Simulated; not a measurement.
The cell whose phonons are given is a generated cell of Zr: the first start was made by placing the elements on the sites of a structure type, and the end was not matched to a known phase here, so it may be hypothetical. Known forms of Zr include space group No. 194.

Phonons of a relaxed structure of Zr by density-functional perturbation theory (low response-accuracy setting, no LO–TO term) at Γ and zone-boundary points with q components 0 or ½ of the primitive reciprocal vectors. Calculation: r2SCAN (plane waves to 500 eV, PAW, scalar-relativistic). Γ-centred k-mesh 16×16×16, Fermi–Dirac smearing 0.05 eV. The values are rounded to 5 cm⁻¹; in metals and narrow-gap cells they move by 10 % and more with mesh and smearing.

```xyz
1
Lattice="2.9053 0.0000 0.0000 0.0000 2.9053 0.0000 0.0000 0.0000 2.9053" Properties=species:S:1:pos:R:3 pbc="T T T"
Zr     0.0000     0.0000     0.0000
```

Space group Pm-3m (No. 221), simple cubic type.

### Question
Are there soft modes? Where, and how strong?

### Answer
It is dynamically unstable: imaginary modes at X (½, 0, 0) (95i cm⁻¹), M (½, ½, 0) (105i cm⁻¹).

### Question
Give the phonon wavenumbers.

### Answer
```csv
q,wavenumbers (cm⁻¹; i marks imaginary)
Γ,0 (×3)
"X (½, 0, 0)","95i (×2), 175"
"M (½, ½, 0)","105i, 200 (×2)"
"R (½, ½, ½)",200 (×3)
```

### Question
The atoms are displaced along the most unstable mode at M (½, ½, 0) (largest move 0.15 Å) and cell and atoms are relaxed. What results?

### Answer
The pattern moves Zr by 1.00 (largest amplitude of each element, relative to the largest of all) and lowers the symmetry to P4/nmm (No. 129) in a cell of 2 atoms. On relaxation it does not go back: it reaches I4/mmm (No. 139), AFLOW prototype A_tI2_139_a (A_a), 0.86 eV/atom below the parent; volume -6.3 %.

Zr is modelled in the tetragonal space group I4/mmm (No. 139), Pearson symbol tI2. Lattice parameters: a = 3.786 Å, b = 3.786 Å, c = 3.207 Å, α = 90.00°, β = 90.00°, γ = 90.00°. Zr on 2b sees 10 Zr at 3.120–3.207 Å and 4 Zr at 3.786 Å. (Neighbours: up to the widest gap in distance over summed covalent radii, below 1.35, at either atom.)
(The calculation used a cell of 1 atom; values per cell refer to that cell.)

### Question
The atoms are displaced along the most unstable mode at X (½, 0, 0) (one member of a degenerate set) (largest move 0.15 Å) and cell and atoms are relaxed. What results?

### Answer
The pattern moves Zr by 1.00 (largest amplitude of each element, relative to the largest of all) and lowers the symmetry to Pmma (No. 51) in a cell of 2 atoms. On relaxation it does not go back: it reaches P6/mmm (No. 191), AFLOW prototype A_hP1_191_a (A_f, as in Sn), 0.55 eV/atom below the parent; volume -3.2 %.

```cif
data_Zr
_chemical_formula_sum 'Zr1'
_space_group_name_H-M_alt 'P6/mmm'
_space_group_IT_number 191
_space_group_name_Hall '-P 6 2'
_cell_length_a 3.00668
_cell_length_b 3.00668
_cell_length_c 3.03309
_cell_angle_alpha 90.000
_cell_angle_beta 90.000
_cell_angle_gamma 120.000
loop_
_atom_site_label
_atom_site_type_symbol
_atom_site_symmetry_multiplicity
_atom_site_Wyckoff_symbol
_atom_site_fract_x
_atom_site_fract_y
_atom_site_fract_z
_atom_site_occupancy
Zr1 Zr 1 a 0.00000 0.00000 0.00000 1
```

No spin polarisation in the result.
